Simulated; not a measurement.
SiB2Mo5:
```yaml
crystal:
  lattice:
    - [-2.99927, 2.99927, 5.50874]
    - [2.99927, -2.99927, 5.50874]
    - [2.99927, 2.99927, -5.50874]
  atoms:
    - { symbol: Si, position: [0.75000, 0.75000, 0.00000] }
    - { symbol: Si, position: [0.25000, 0.25000, 0.00000] }
    - { symbol: B, position: [0.37825, 0.87825, 0.25651] }
    - { symbol: B, position: [0.62175, 0.12175, 0.74349] }
    - { symbol: B, position: [0.87825, 0.62175, 0.50000] }
    - { symbol: B, position: [0.12175, 0.37825, 0.50000] }
    - { symbol: Mo, position: [0.00000, 0.00000, 0.00000] }
    - { symbol: Mo, position: [0.50000, 0.50000, 0.00000] }
    - { symbol: Mo, position: [0.80338, 0.97538, 0.50000] }
    - { symbol: Mo, position: [0.19662, 0.02462, 0.50000] }
    - { symbol: Mo, position: [0.97538, 0.47538, 0.17200] }
    - { symbol: Mo, position: [0.02462, 0.52462, 0.82800] }
    - { symbol: Mo, position: [0.47538, 0.30338, 0.50000] }
    - { symbol: Mo, position: [0.52462, 0.69662, 0.50000] }
    - { symbol: Mo, position: [0.30338, 0.80338, 0.82800] }
    - { symbol: Mo, position: [0.69662, 0.19662, 0.17200] }
```

Relaxed with PBEsol. Special points in fractions of this cell's reciprocal vectors: Γ (0.000, 0.000, 0.000); X (0.000, 0.000, 0.500); P (0.250, 0.250, 0.250); N (0.000, 0.500, 0.000); M (0.500, 0.500, -0.500); S (0.324, 0.676, -0.324); S0 (-0.324, 0.324, 0.324); R (-0.148, 0.148, 0.500); G (0.500, 0.500, -0.148).

Q: List the band energies nearest the Fermi level at these points for PBEsol (plane waves, PAW).

A: In eV from the Fermi level; about four levels below and three above (degenerate sets whole), none deeper than 8.9 eV; points with the same levels are listed once.

```json
[
 {"k": "Γ", "below": "-1.60 -1.35 -0.26 -0.26", "above": "0.46 0.46 0.62"},
 {"k": "X", "below": "-1.38 -0.81 -0.66 -0.23", "above": "0.26 0.38 0.48"},
 {"k": "P", "below": "-1.80 -1.80 -0.27 -0.27", "above": "0.04 0.04 0.10 0.10"},
 {"k": "N", "below": "-0.62 -0.62 -0.01 -0.01", "above": "0.27 0.27 0.72 0.72"},
 {"k": "M", "below": "-1.16 -1.16 -0.94 -0.25 -0.25", "above": "0.05 0.14 0.20"},
 {"k": "S", "below": "-0.34 -0.23 -0.14 -0.11", "above": "0.20 0.39 0.44"},
 {"k": "R", "below": "-1.36 -1.10 -0.34 -0.08", "above": "0.14 0.38 0.52"}
]
```

Space group I4/mcm. The first step of the workflow began from a Materials Project structure, measured or hypothetical; the Crystallography Open Database files this formula in space group No. 140, but the cells were not matched. Its standing as an ambient phase is unchecked. The cell was relaxed with PBEsol under the symmetry of its start; whether a distortion lowers the energy is not shown. The run is not spin-polarised. Spin–orbit coupling is left out wherever it is not named.

Potentials: the later of the program's two PAW sets.
